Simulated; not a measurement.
HfS2:
```cif
data_HfS2
_chemical_formula_sum 'Hf1 S2'
_space_group_name_H-M_alt 'P 1'
_space_group_IT_number 1
_cell_length_a 3.63732
_cell_length_b 3.63732
_cell_length_c 5.96348
_cell_angle_alpha 90.000
_cell_angle_beta 90.000
_cell_angle_gamma 120.000
loop_
_space_group_symop_operation_xyz
  'x, y, z'
loop_
_atom_site_label
_atom_site_type_symbol
_atom_site_fract_x
_atom_site_fract_y
_atom_site_fract_z
_atom_site_occupancy
Hf1 Hf 0.00000 0.00000 0.00000 1
S1 S 0.33333 0.66667 0.24053 1
S2 S 0.66667 0.33333 0.75947 1
```

Relaxed with r²SCAN+D4 in a plane-wave PAW code. Indices refer to the conventional cell of P-3m1, a = b = 3.6373 Å, c = 5.9635 Å, α = β = 90.00°, γ = 120.00°.

Simulate the powder diffraction pattern (Ag Kα, λ = 0.560885 Å; lines above 1 %) up to 2θ = 30°.

Simulated powder pattern, Ag Kα, λ = 0.560885 Å (kinematic, ideal powder, no thermal factors, no anomalous dispersion; the 30 strongest lines at most, above 1 %, up to 2θ = 30°):

| 2θ (°) | d (Å) | I/Imax (%) | hkl |
|---|---|---|---|
| 5.39 | 5.963 | 92 | (0001) |
| 10.22 | 3.150 | 40 | (1 0 -1 0) |
| 10.79 | 2.982 | 7.0 | (0002) |
| 11.56 | 2.785 | 100 | (0 1 -1 1)+(1 0 -1 1) |
| 14.88 | 2.165 | 68 | (0 1 -1 2)+(1 0 -1 2) |
| 16.22 | 1.988 | 5.8 | (0003) |
| 17.74 | 1.819 | 28 | (1 1 -2 0) |
| 18.55 | 1.740 | 29 | (1 1 -2 1) |
| 19.21 | 1.681 | 28 | (1 0 -1 3)+(0 1 -1 3) |
| 20.51 | 1.575 | 7.2 | (2 0 -2 0) |
| 20.81 | 1.553 | 8.9 | (1 1 -2 2) |
| 21.22 | 1.523 | 20 | (2 0 -2 1)+(0 2 -2 1) |
| 21.68 | 1.491 | 5.1 | (0004) |
| 23.23 | 1.393 | 19 | (2 0 -2 2)+(0 2 -2 2) |
| 24.02 | 1.348 | 9.2 | (1 0 -1 4)+(0 1 -1 4) |
| 24.13 | 1.342 | 11 | (1 1 -2 3) |
| 26.26 | 1.234 | 11 | (0 2 -2 3)+(2 0 -2 3) |
| 27.20 | 1.193 | 1.8 | (0005) |
| 27.25 | 1.191 | 6.1 | (2 1 -3 0) |
| 27.80 | 1.168 | 18 | (1 2 -3 1)+(2 1 -3 1) |
| 28.15 | 1.153 | 14 | (1 1 -2 4) |
| 29.12 | 1.115 | 7.0 | (0 1 -1 5)+(1 0 -1 5) |
| 29.39 | 1.106 | 19 | (1 2 -3 2)+(2 1 -3 2) |

The r²SCAN+D4 relaxation kept the symmetry of its start. No spin polarisation was allowed. Scalar-relativistic: spin–orbit coupling is off unless named, which matters more the heavier the elements.

Potentials: the later of the program's two PAW sets.
